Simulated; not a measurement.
Geometry optimisation: input, command and trajectory.

```yaml
crystal:
  lattice:
    - [-1.99433226, 1.99433226, 6.19927786]
    - [1.99433226, -1.99433226, 6.19927786]
    - [1.99433226, 1.99433226, -6.19927786]
  atoms:
    - { symbol: Ba, position: [0.0, 0.0, 0.0] }
    - { symbol: Co, position: [0.75, 0.25, 0.5] }
    - { symbol: Co, position: [0.25, 0.75, 0.5] }
    - { symbol: Ge, position: [0.65727588, 0.65727588, 0.0] }
    - { symbol: Ge, position: [0.34272412, 0.34272412, 0.0] }
basis:
  ecutwfc: 420
kpoints:
  mp_grid: { grid: [6, 6, 6] }
hamiltonian:
  xc: pbe
scf:
  occupations: { method: gaussian, width: 0.1 }
  lower_state_search: "off"
output:
  forces: true
  stress: true
  eigenvalues: true
relax:
  adjacent_minimum: "off"
  f_tol: 0.04
  max_steps: 70
  cell: { stress_tol: 0.4 }
```

```bash
dft run input.yaml --threads 1 --pin off --max-ram 2560MiB --backend cpu --events-out ev --progress --plain --runs-dir out
```

These are results of DFT PBE, scalar-relativistic, plane waves, PAW, not measurements.

Of 4 frames 3 are shown, positions in Å and forces in eV/Å; the SCF threshold varies from step to step. Steps run on the plane waves of an earlier cell, with a Pulay correction in the pressure. The basis is chosen afresh for the last frame, the zero of the energies, and at times for earlier ones too; energy and pressure can step there, also at an unchanged geometry. Where two frames share a geometry here, they differ by under 2 meV/atom and 0.3 GPa.

```xyz
5
Lattice="-1.9943 1.9943 6.1993 1.9943 -1.9943 6.1993 1.9943 1.9943 -6.1993" Properties=species:S:1:pos:R:3:forces:R:3 pbc="T T T" step=1 free_energy_over_end_meV_per_atom=5.89 pressure_GPa=2.02
Ba    0.0000    0.0000    0.0000    0.0000    0.0000    0.0000
Co    0.0000    1.9943    3.0996    0.0000    0.0000    0.0000
Co    1.9943    0.0000    3.0996    0.0000    0.0000    0.0000
Ge    0.0000    0.0000    8.1493    0.0000    0.0000   -0.4978
Ge    0.0000    0.0000    4.2493    0.0000    0.0000    0.4978
5
Lattice="-2.0020 2.0020 6.1556 2.0020 -2.0020 6.1556 2.0020 2.0020 -6.1556" Properties=species:S:1:pos:R:3:forces:R:3 pbc="T T T" step=2 free_energy_over_end_meV_per_atom=1.25 pressure_GPa=1.02
Ba    0.0000    0.0000    0.0000    0.0000    0.0000    0.0000
Co    0.0000    2.0020    3.0778    0.0000    0.0000    0.0000
Co    2.0020    0.0000    3.0778    0.0000    0.0000    0.0000
Ge    0.0000    0.0000    8.0651    0.0000    0.0000   -0.1892
Ge    0.0000    0.0000    4.2462    0.0000    0.0000    0.1892
5
Lattice="-2.0129 2.0129 6.1293 2.0129 -2.0129 6.1293 2.0129 2.0129 -6.1293" Properties=species:S:1:pos:R:3:forces:R:3 pbc="T T T" step=4 free_energy_over_end_meV_per_atom=0.00 pressure_GPa=-0.03
Ba    0.0000    0.0000    0.0000    0.0000    0.0000    0.0000
Co    0.0000    2.0129    3.0647    0.0000    0.0000    0.0000
Co    2.0129    0.0000    3.0647    0.0000    0.0000    0.0000
Ge    0.0000    0.0000    8.0185    0.0000    0.0000   -0.0046
Ge    0.0000    0.0000    4.2401    0.0000    0.0000    0.0046
```

Time: 68 s on 1 thread of Arm Neoverse N1 (shared host), peak memory 0.45 GiB.

The k mesh is coarse. Spin polarisation was left out, and a magnetic state may lie lower.